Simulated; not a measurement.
CuF (zinc blende, space group No. 216) at seven volumes, plane-wave PAW LDA, scaled uniformly. One row is withheld.

```json
[
 {"V (Å³/atom)": "11.555", "P (GPa)": "10.88"},
 {"V (Å³/atom)": "11.936", "P (GPa)": "6.60"},
 {"V (Å³/atom)": "12.317", "P (GPa)": "3.01"},
 {"V (Å³/atom)": "12.697", "P (GPa)": "0.00"},
 {"V (Å³/atom)": "13.078", "P (GPa)": "?"},
 {"V (Å³/atom)": "13.459", "P (GPa)": "-4.66"},
 {"V (Å³/atom)": "13.840", "P (GPa)": "-6.44"}
]
```

Fit the shown pressures and predict the withheld one.

P = (3/2)B₀(x^(7/2) − x^(5/2))[1 + (3/4)(B′ − 4)(x − 1)] with x = (V₀/V)^(2/3). Least squares on the six rows gives V₀ = 12.697 Å³/atom, B₀ = 91.9 GPa, B′ = 4.81. At V = 13.078, x = 0.9805 and P = -2.53 GPa. The run itself gave -2.53 GPa.

Space group F-43m (zinc blende). The workflow started from an entry of the Crystallography Open Database (COD). Whether it is the stable phase at ambient conditions was not checked. The LDA relaxation kept the symmetry of its start. At this level the phase is mechanically unstable. The run is not spin-polarised. The volume moved by 32 % from the start of the relaxation. No Hubbard U is applied.

Potentials: the later of the program's two PAW sets.
